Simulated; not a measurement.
Ni:
```
Ni
1.0
   -1.37797     1.37797     1.37797
    1.37797    -1.37797     1.37797
    1.37797     1.37797    -1.37797
Ni
1
Direct
  0.00000   0.00000   0.00000
```
The run started spin-polarised and ended ferromagnetic.

Relaxed with PBEsol. Special points in fractions of this cell's reciprocal vectors: Γ (0.000, 0.000, 0.000); H (0.500, -0.500, 0.500); N (0.000, 0.000, 0.500); P (0.250, 0.250, 0.250).

### Question
List the band energies nearest the Fermi level at these points for plane-wave PAW PBEsol.

### Answer
In eV from the Fermi level; about four levels below and three above (degenerate sets whole), none deeper than 8.9 eV; … stands for higher levels left out; points with the same levels are listed once.

```json
[
 {"k": "Γ ↑", "below": "-2.38 -2.38 -2.38 -0.87 -0.87", "above": "…"},
 {"k": "H ↑", "below": "-4.43 -4.43 -0.20 -0.20 -0.20", "above": "…"},
 {"k": "N ↑", "below": "-4.87 -3.36 -0.95 -0.70", "above": "0.03 0.11 …"},
 {"k": "P ↑", "below": "-3.31 -3.31 -3.31 -0.67 -0.67", "above": "…"},
 {"k": "Γ ↓", "below": "-1.75 -1.75 -1.75 -0.38 -0.38", "above": "…"},
 {"k": "H ↓", "below": "-4.10 -4.10", "above": "0.51 0.51 0.51"},
 {"k": "N ↓", "below": "-4.53 -2.80 -0.41 -0.20", "above": "0.10 0.76 …"},
 {"k": "P ↓", "below": "-2.84 -2.84 -2.84 -0.17 -0.17", "above": "…"}
]
```

Space group Im-3m (bcc (W type)). The workflow started from a Materials Project entry (that database holds measured and hypothetical structures alike); the Crystallography Open Database copy checked does not list it. It is not the phase usual at ambient conditions (space group No. 225). Symmetry was held in the PBEsol relaxation. At this level the phase is mechanically unstable. The final state is ferromagnetic, chosen from 3 collinear starts compared on coarse meshes (ties went to the first, and starts can fall back to one state), not a proven ground state.

Potentials: the earlier of the program's two PAW sets. The files were generated under PBE; for other functionals the program regenerates the frozen cores, and for LDA and PBEsol the local potential too.
